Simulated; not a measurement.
Cells of C relaxed with r2SCAN+rVV10 (plane waves to 500 eV, PAW, scalar-relativistic), each with a space-group label. One label is wrong.

**A**, labelled P-3m1 (No. 164)
```
CELL_PARAMETERS angstrom
      2.45538     0.00000     0.00000
     -1.22769     2.12642     0.00000
      0.00000     0.00000    24.12528
ATOMIC_POSITIONS crystal
  C  0.00000 0.00000 0.56977
  C  0.00000 0.00000 0.43023
  C  0.33333 0.66667 0.43022
  C  0.66667 0.33333 0.56978
```

**B**, labelled Fmmm (No. 69)
```yaml
crystal:
  lattice:
    - [2.45535, 0.00000, 0.00000]
    - [-1.22768, 2.12640, 0.00000]
    - [0.00000, 0.00000, 19.99657]
  atoms:
    - { symbol: C, position: [0.66667, 0.33333, 0.00000] }
    - { symbol: C, position: [0.33333, 0.66667, 0.00000] }
```

**C**, labelled R-3m (No. 166)
```
CELL_PARAMETERS angstrom
      1.22764     0.70878     3.34924
     -1.22764     0.70878     3.34924
      0.00000    -1.41755     3.34924
ATOMIC_POSITIONS crystal
  C  0.16665 0.16665 0.16665
  C  0.83335 0.83335 0.83335
```

Question: Which label is wrong, and what should it be (tolerance 0.01 Å)?

Answer: B: its symmetry is P6/mmm (No. 191), hP2; a = b = 2.455 Å, c = 19.997 Å, α = β = 90.00°, γ = 120.00°.

Each run could gain symmetry but not lose that of its start, so entries can be saddle points. A is an AB-stacked graphene bilayer and B a single graphene layer, both with vacuum along c, not bulk phases; C is rhombohedral (ABC-stacked) graphite.

No spin polarisation in the result.
